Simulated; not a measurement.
Notes on Li3As

```yaml
crystal:
  lattice:
    - [0.00000, 3.19512, 3.19512]
    - [3.19512, 0.00000, 3.19512]
    - [3.19512, 3.19512, 0.00000]
  atoms:
    - { symbol: Li, position: [0.50000, 0.50000, 0.50000] }
    - { symbol: Li, position: [0.25000, 0.25000, 0.25000] }
    - { symbol: Li, position: [0.75000, 0.75000, 0.75000] }
    - { symbol: As, position: [0.00000, 0.00000, 0.00000] }
```

Single point with PBE, no spin polarisation. Cutoff 420 eV, PAW datasets, 7×7×7 Γ-centred k mesh, fermi-dirac filling (width 0.1 eV).

(1) Is the cell too large or too small?

(2) What is the band gap?

(3) Give the Bader charges.

(4) Describe some of the short contacts.

(5) What is the formation energy?

(6) What is the character of the valence top and the conduction bottom?

Origin: a known structure type with other elements, at an estimated volume, so it need not be a known compound.

Results:

(1) The pressure is -3.8 GPa (compression positive), so with the atoms held at these fractions the cell would first shrink.

(2) The gap is 1.04 eV, indirect (the least direct gap found is 1.57 eV). A semilocal functional usually gives too small a gap.

(3) Bader charges in e: Li +0.84, As -2.53. In the mean Li gives up most and As takes most.

(4) Li–Li at 2.77 Å: least valence density 0.04 e/Å³ and ELF 0.06 there, a closed-shell (ionic or weak) contact. Li–As at 2.77 Å: least valence density 0.09 e/Å³ and ELF 0.06 there, a closed-shell (ionic or weak) contact. Both are smooth PAW fields, read partly inside the augmentation spheres.

(5) -0.67 eV an atom against the elements' usual phases (free molecules for gases, crystals otherwise, with no correction for O₂ or N₂), so it is bound against them; other compounds may still compete. Relaxing would lower it.

(6) Within 0.7 eV of the edges, the states project mainly on As p (93 %) below the gap and on Li s (76 %) above it.

The run behind this (4 atoms in its input) took 19 s on one thread (processor not recorded). The program was a development build.
